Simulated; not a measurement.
MgCN2 in space group R-3m (No. 166; Mg on 3a, C on 3b, N on 6c), the unnamed program at the PBEsol level (PAW). The conduction-band minimum lies at L, with 3 equivalent valleys. Second derivatives d²E/dk² of the lowest band at one valley (eV·Å²), along Cartesian directions:

| direction | d²E/dk² |
|---|---|
| [100] | 4.253 |
| [010] | 9.926 |
| [001] | 10.05 |
| [110] | 7.090 |
| [101] | 7.153 |
| [011] | 5.909 |

Find the principal effective masses, the density-of-states mass and the conductivity mass.

Off-diagonal terms follow from H_xy = H[110] − (H_xx + H_yy)/2, and m*/mₑ = 7.620 eV·Å² over each eigenvalue: 0.54, 1.3, 1.8. One valley's DOS mass (m₁m₂m₃)^(1/3) = 1.1, conductivity mass 3/(Σ 1/mᵢ) = 0.94 mₑ.

What effective density of states Nc follows at 300 K for parabolic valleys?

Nc = 2.509e19 × 3 × (1.1)^(3/2) ≈ 8.7e19 cm⁻³.

With the computed static dielectric constant 8.47 (mean of the diagonal), estimate a hydrogenic donor's binding energy and radius.

E = 13.606 eV × 0.94/8.47² ≈ 180 meV; a = 0.529 Å × ε/m* ≈ 4.8 Å. Semilocal masses tend to be too small where the gap is.

The first step of the workflow began from a Materials Project structure, measured or hypothetical; the Crystallography Open Database copy checked does not list it. Whether it is the stable phase at ambient conditions was not checked. The cell was relaxed with PBEsol under the symmetry of its start; of distortions, only those at the zone centre were tested.

Potentials: the later of the program's two PAW sets.
